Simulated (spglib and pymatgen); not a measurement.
**ZnS: one structure**

This cell was written in a non-standard basis with a shifted origin.

```xyz
36
Lattice="-1.9040 3.2978 0.0000 -5.7120 3.2978 -56.0451 1.9040 -3.2978 56.0451" Properties=species:S:1:pos:R:3 pbc="T T T"
S     -3.3070     3.3819    -3.1817
S     -1.4030     0.0841     9.2715
S     -1.4030     2.2827    12.3882
S     -3.3070     1.1834    15.4987
S     -3.3070     1.1834    -0.0706
S     -3.3070     1.1834     6.1616
S     -3.3070     3.3819    -9.4139
S     -1.4030     0.0841    31.0619
S     -3.3070     1.1834   -12.5238
S     -3.3070     3.3819   -18.7510
S     -1.4030     0.0841    18.6143
S      0.5010    -1.0152    40.4108
S     -5.2110     4.4812   -21.8610
S     -1.4030     2.2827     3.0455
S      0.5010    -1.0152    27.9519
S      0.5010    -1.0152    21.7253
S      0.5010    -1.0152    49.7535
S     -5.2110     4.4812   -31.2037
Zn    -3.3070     1.1834     3.8301
Zn    -1.4030     0.0841    28.7304
Zn    -5.2110     4.4812   -33.5408
Zn     0.5010    -1.0152    19.3938
Zn    -1.4030     0.0841    34.9626
Zn    -1.4030     0.0841    16.2772
Zn     0.5010    -1.0152    47.4164
Zn    -1.4030     0.0841     6.9401
Zn    -3.3070     1.1834    13.1672
Zn     0.5010    -1.0152    38.0737
Zn    -1.4030     2.2827     0.7140
Zn    -3.3070     1.1834   -14.8553
Zn    -3.3070     3.3819    -5.5132
Zn    -3.3070     3.3819   -11.7454
Zn    -1.4030     2.2827    10.0511
Zn    -3.3070     1.1834    -2.4021
Zn     0.5010    -1.0152    25.6205
Zn    -5.2110     4.4812   -24.1980
```

**Question.** Reduce this cell to its standard setting and name the space group.

**Answer.** Trigonal, point group 3m, Pearson symbol hP36; the primitive cell holds 36 atoms. Sites, in one of the equivalent choices of origin:

Space group P3m1 (No. 156); a = 3.8080 Å, b = 3.8080 Å, c = 56.0451 Å, α = 90.00°, β = 90.00°, γ = 120.00°

```csv
atom,site,symmetry,x,y,z
Zn,1a,3m.,0.0000,0.0000,0.1667
Zn,1b,3m.,0.3333,0.6667,0.2222
Zn,1b,3m.,0.3333,0.6667,0.7222
Zn,1c,3m.,0.6667,0.3333,0.2778
Zn,1c,3m.,0.6667,0.3333,0.7778
Zn,1b,3m.,0.3333,0.6667,0.5556
Zn,1a,3m.,0.0000,0.0000,0.6667
Zn,1b,3m.,0.3333,0.6667,0.0556
Zn,1c,3m.,0.6667,0.3333,0.6111
Zn,1c,3m.,0.6667,0.3333,0.1111
Zn,1b,3m.,0.3333,0.6667,0.4444
Zn,1c,3m.,0.6667,0.3333,0.3889
Zn,1c,3m.,0.6667,0.3333,0.9445
Zn,1a,3m.,0.0000,0.0000,0.3333
Zn,1b,3m.,0.3333,0.6667,0.8334
Zn,1a,3m.,0.0000,0.0000,0.0001
Zn,1a,3m.,0.0000,0.0000,0.8889
Zn,1a,3m.,0.0000,0.0000,0.5000
S,1c,3m.,0.6667,0.3333,0.9861
S,1a,3m.,0.0000,0.0000,0.0417
S,1c,3m.,0.6667,0.3333,0.1528
S,1b,3m.,0.3333,0.6667,0.0972
S,1b,3m.,0.3333,0.6667,0.7638
S,1a,3m.,0.0000,0.0000,0.5417
S,1a,3m.,0.0000,0.0000,0.7083
S,1c,3m.,0.6667,0.3333,0.8195
S,1a,3m.,0.0000,0.0000,0.3750
S,1c,3m.,0.6667,0.3333,0.3194
S,1a,3m.,0.0000,0.0000,0.9305
S,1b,3m.,0.3333,0.6667,0.5972
S,1c,3m.,0.6667,0.3333,0.6528
S,1b,3m.,0.3333,0.6667,0.2639
S,1c,3m.,0.6667,0.3333,0.4305
S,1a,3m.,0.0000,0.0000,0.2083
S,1b,3m.,0.3333,0.6667,0.8750
S,1b,3m.,0.3333,0.6667,0.4860
```

Coordinates from mp-555773 of the Materials Project (computed, not measured). By spglib and pymatgen, symprec 0.01 Å.
